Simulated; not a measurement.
Sliding energy surface of a bilayer for TiS2 (CdI2 type)

A bilayer cut from bulk TiS₂ (CdI2 type), in the bulk's stacking and in-plane cell, with 15 Å of vacuum. The upper layer (atoms 4 to 6) slides over the lower.

```
CELL_PARAMETERS angstrom
      3.36059     0.00000     0.00000
      1.68029     2.91036     0.00000
      0.00000     0.00000    23.37827
ATOMIC_POSITIONS crystal
  S  0.66667 0.66667 0.31939
  Ti 0.00000 0.00000 0.38086
  S  0.33333 0.33333 0.44192
  S  0.66667 0.66667 0.55808
  Ti 0.00000 0.00000 0.61914
  S  0.33333 0.33333 0.68061
```

In-plane vectors a = (3.361, 0.000) Å, b = (1.680, 2.910) Å, area 9.78 Å². The shift is x·a + y·b, and the map repeats with period 1 in x and y. Atoms relax along the normal only. γ = [E(shift) − E(0)] / area.

Level of theory: PBE-D3(BJ) (plane waves to 420 eV, PAW, scalar-relativistic). k mesh 16×16×1 (Γ-centred), Fermi-Dirac smearing 0.05 eV. Energies are extrapolated to zero smearing. Forces were relaxed to 0.02 eV/Å only, which leaves the soft interlayer gap uncertain by some hundredths of an Å. At this level the bands of TiS2 touch or barely overlap. TiS2 is run without spin polarisation. TiS2 was relaxed with its symmetry unable to fall. The zero of γ is zero shift.

γ·area (meV/cell), with x across and y down:

```tsv
y \ x	0.000	0.167	0.333	0.500	0.667	0.833
0.000	0.0	27.1	63.8	76.7	63.8	27.1
0.167	27.1	42.6	55.7	55.7	42.6	27.1
0.333	63.8	55.7	51.0	55.7	63.8	67.3
0.500	76.7	55.7	55.7	76.7	91.4	91.4
0.667	63.8	42.6	63.8	91.4	100.9	91.4
0.833	27.1	27.1	67.3	91.4	91.4	67.3
```

gap between the layers (Å), with x across and y down:

| y \ x | 0.000 | 0.167 | 0.333 | 0.500 | 0.667 | 0.833 |
|---|---|---|---|---|---|---|
| 0.000 | 2.72 | 2.82 | 3.03 | 3.11 | 3.03 | 2.82 |
| 0.167 | 2.82 | 2.90 | 2.97 | 2.97 | 2.90 | 2.82 |
| 0.333 | 3.03 | 2.97 | 2.95 | 2.97 | 3.03 | 3.05 |
| 0.500 | 3.11 | 2.97 | 2.97 | 3.11 | 3.19 | 3.19 |
| 0.667 | 3.03 | 2.90 | 3.03 | 3.19 | 3.27 | 3.19 |
| 0.833 | 2.82 | 2.82 | 3.05 | 3.19 | 3.19 | 3.05 |

Summary:

```
Property                                                                                                                                    Value
--------------------------------------------------------------------------------------------------------------  ---------------------------------
Local minima besides zero shift                                                                                   (x, y) = (2/6, 2/6) at 84 mJ/m²
Highest γ on the easiest grid path from zero shift to a (an upper estimate of the barrier on so coarse a grid)                           91 mJ/m²
Stacking at the highest point                                                                                   S above S, S above Ti, Ti above S
Lowest place on the grid                                                                                           x = 0.000, y = 0.000 (0 mJ/m²)
Highest place on the grid                                                                                        x = 0.667, y = 0.667 (165 mJ/m²)
```

(The slope of γ gives the shear force per area between the displaced halves; near zero shift its curvature is an elastic stiffness.)
